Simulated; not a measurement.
Relaxed-ion elastic tensor of CdTe (wurtzite, P6_3mc) in GPa (Voigt order), the unnamed program at the PBEsol level (PAW); density 5.83 g/cm³, 34.18 Å³ per atom.

```
      1     2     3     4     5     6
-  ----  ----  ----  ----  ----  ----
1  60.4  34.1  27.7   0.0   0.0   0.0
2  34.1  60.4  27.7   0.0   0.0   0.0
3  27.7  27.7  70.3   0.0   0.0   0.0
4   0.0   0.0   0.0  11.5   0.0   0.0
5   0.0   0.0   0.0   0.0  11.5   0.0
6   0.0   0.0   0.0   0.0   0.0  13.2
```

Q: Is the crystal mechanically stable?

A: Yes: the smallest eigenvalue of C is 11.5 GPa.

Q: Work out the Voigt, Reuss and Hill averages.

A: K_V = 41.1, K_R = 41.1, K_H = 41.1; G_V = 14.0, G_R = 13.4, G_H = 13.7 GPa.

Q: Give Young's modulus, Poisson's ratio, Pugh's ratio and the universal anisotropy index.

A: E = 9KG/(3K + G) = 37.0 GPa; ν = 0.35; K/G = 3.00 (ductile by the Pugh limit of 1.75); A_U = 5G_V/G_R + K_V/K_R − 6 = 0.24.

Q: Estimate the sound speeds and the Debye temperature.

A: v_l = √((K + 4G/3)/ρ) = 3190 m/s, v_t = √(G/ρ) = 1530 m/s, mean 1720 m/s; Θ = (h/k)(3n/4πV)^(1/3) v_m = 158 K.

Q: How much does each axis shrink under pressure?

A: Linear compressibilities β_i = Σ_j S_ij (j = 1 to 3): x 8.3, y 8.3, z 7.6 per TPa.

The workflow started from a Materials Project entry (that database holds measured and hypothetical structures alike); the Crystallography Open Database copy checked does not list it. It is not the phase usual at ambient conditions (space group No. 216). The cell was relaxed with PBEsol under the symmetry of its start; whether a distortion lowers the energy is not shown. Scalar-relativistic: spin–orbit coupling is off unless named, which matters more the heavier the elements.

Potentials: the earlier of the program's two PAW sets. The files were generated under PBE; for other functionals the program regenerates the frozen cores, and for LDA and PBEsol the local potential too.
